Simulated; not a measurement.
SiCO4 (I-4), relaxed with PBE (plane waves, PAW): a = b = 4.4274 Å, c = 6.6007 Å, α = β = γ = 90.00°.

| Property | Result |
|---|---|
| gap (eV) | 6.89 |
| ΔH_f (eV/atom) | -1.78 |
| B₀ by P(V) fit (GPa) | 65.3 |
| electron conductivity mass (mₑ) | 0.56 |

Problem. The same phase is relaxed and computed with PBEsol in the same code. What are the cell and these values now?

Solution. a = 4.378 Å, b = 4.378 Å, c = 6.549 Å, α = 90.00°, β = 90.00°, γ = 90.00°.

* **gap (eV)**: 6.96
* **ΔH_f (eV/atom)**: -1.87
* **B₀ by P(V) fit (GPa)**: 63.7
* **electron conductivity mass (mₑ)**: 0.56

Typed or built starts, not in the databases checked: SiCO4, I-4 (Si on 2a, C on 2c, O on 8g). All cells were relaxed under the symmetry of their starts (and spin orders); stability against distortions was not tested throughout.

Potentials: the earlier of the program's two PAW sets. The files were generated under PBE; for other functionals the program regenerates the frozen cores, and for LDA and PBEsol the local potential too.

The program is a plane-wave DFT code.

Formation energies count from the lowest solids of the elements computed at the same level, not from gases.
